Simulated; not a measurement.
The cell whose phonons are given is a generated cell of Ir: the first start was made by placing the elements on the sites of a structure type, and the end was not matched to a known phase here, so it may be hypothetical. Known forms of Ir include space group No. 225.

Phonons of a relaxed structure of Ir by density-functional perturbation theory (low response-accuracy setting, no LO–TO term) at Γ and zone-boundary points with q components 0 or ½ of the primitive reciprocal vectors. The numbers are results of PBEsol (plane waves to 420 eV, PAW, scalar-relativistic), not measurements. Γ-centred k-mesh 18×18×18, Fermi–Dirac smearing 0.05 eV. The values are rounded to 5 cm⁻¹; in metals and narrow-gap cells they move by 10 % and more with mesh and smearing.

```
CELL_PARAMETERS angstrom
     -1.53830     1.53830     1.53830
      1.53830    -1.53830     1.53830
      1.53830     1.53830    -1.53830
ATOMIC_POSITIONS crystal
  Ir 0.00000 0.00000 0.00000
```

Space group Im-3m (No. 229), bcc (W type).

### Question
Is this structure dynamically stable at those wavevectors?

### Answer
It is dynamically unstable: imaginary modes at N (½, 0, 0) (160i cm⁻¹).

### Question
Give the phonon wavenumbers.

### Answer
```json
[
 {"q": "Γ", "wavenumbers (cm⁻¹; i marks imaginary)": "0 (×3)"},
 {"q": "N (½, 0, 0)", "wavenumbers (cm⁻¹; i marks imaginary)": "160i, 50, 160"},
 {"q": "H (½, ½, ½)", "wavenumbers (cm⁻¹; i marks imaginary)": "130 (×3)"}
]
```

### Question
The atoms are displaced along the most unstable mode at N (½, 0, 0) (largest move 0.15 Å) and cell and atoms are relaxed. What results?

### Answer
The pattern moves Ir by 1.00 (largest amplitude of each element, relative to the largest of all) and lowers the symmetry to Cmcm (No. 63) in a cell of 2 atoms. On relaxation it does not go back: it reaches P6₃/mmc (No. 194), hcp (Mg type), 0.61 eV/atom below the parent; volume -3.1 %.

```cif
data_Ir2
_chemical_formula_sum 'Ir2'
_space_group_name_H-M_alt 'P63/mmc'
_space_group_IT_number 194
_space_group_name_Hall '-P 6c 2c'
_cell_length_a 2.71919
_cell_length_b 2.71919
_cell_length_c 4.40790
_cell_angle_alpha 90.000
_cell_angle_beta 90.000
_cell_angle_gamma 120.000
loop_
_atom_site_label
_atom_site_type_symbol
_atom_site_symmetry_multiplicity
_atom_site_Wyckoff_symbol
_atom_site_fract_x
_atom_site_fract_y
_atom_site_fract_z
_atom_site_occupancy
Ir1 Ir 2 d 0.66667 0.33333 0.25000 1
```

No spin polarisation in the result. A magnetic state may lie lower.
